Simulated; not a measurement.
Cu$_{3}$Se$_{2}$ in space group P-42_1m (No. 113; Cu on 2a, Cu on 4e, Se on 4e) at seven volumes, DFT-LDA with PAW potentials, shape and atoms relaxed at each. One row is withheld.

| V (Å³/atom) | P (GPa) |
|---|---|
| 14.737 | 11.46 |
| 15.223 | 6.97 |
| 15.709 | ? |
| 16.195 | 0.00 |
| 16.681 | -2.61 |
| 17.166 | -4.88 |
| 17.652 | -6.79 |

Task: Fit the shown pressures and predict the withheld one.

Result: P = (3/2)B₀(x^(7/2) − x^(5/2))[1 + (3/4)(B′ − 4)(x − 1)] with x = (V₀/V)^(2/3). Least squares on the six rows gives V₀ = 16.200 Å³/atom, B₀ = 96.7 GPa, B′ = 4.74. At V = 15.709, x = 1.0207 and P = 3.20 GPa. The run itself gave 3.19 GPa.

The workflow started from an entry of the Crystallography Open Database (COD). Whether it is the stable phase at ambient conditions was not checked. The LDA relaxation kept the symmetry of its start; whether a distortion lowers the energy is not shown. No spin polarisation was allowed.

Potentials: the later of the program's two PAW sets.
